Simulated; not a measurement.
## Rb2H4Pt: reading a single point

```
H Pt Rb
1.0
    -3.00590    3.00590    3.87859
     3.00590   -3.00590    3.87859
     3.00590    3.00590   -3.87859
H Pt Rb
4 1 2
Cartesian
  1.2865 1.2865 0.0000
  1.7194 -1.7194 3.8786
  1.7194 1.7194 3.8786
  -1.7194 1.7194 3.8786
  0.0000 0.0000 0.0000
  0.0000 3.0059 1.9393
  3.0059 0.0000 1.9393
```

Level: PBE, no spin polarisation; 420 eV; 6×6×6 Γ-centred mesh; fermi-dirac occupations (width 0.0398 eV); the program, fixed geometry.

**Question.** What do density and ELF say about some of the short contacts?

**Answer.** H–Pt at 1.82 Å: least valence density 0.66 e/Å³ and ELF 0.50 there. Rb–H at 2.89 Å: least valence density 0.07 e/Å³ and ELF 0.05 there, a closed-shell (ionic or weak) contact. Both are smooth PAW fields, read partly inside the augmentation spheres.

**Question.** Is it stable against the elements?

**Answer.** -0.30 eV an atom against the elements' usual phases (free molecules for gases, crystals otherwise, with no correction for O₂ or N₂), so it is bound against them; other compounds may still compete. Relaxing would lower it.

**Question.** Is the cell too large or too small?

**Answer.** The pressure is -2.8 GPa (compression positive), so with the atoms held at these fractions the cell would first shrink; the forces are large, so a full relaxation may end otherwise. The principal stresses -5.5, -5.5, 2.6 GPa differ, so its shape would change too.

**Question.** Is there a gap, and of what kind?

**Answer.** The gap is 2.67 eV, indirect (the least direct gap found is 2.80 eV). A semilocal functional usually gives too small a gap.

Origin: a known structure type with other elements, at an estimated volume, so it need not be a known compound. Caveats: no spin-orbit coupling, which can shift this gap by tenths of an eV; atoms or cell far from equilibrium.

Run time: the run behind this (7 atoms in its input) needed 55 s on one thread (processor not recorded). The program was a development build.
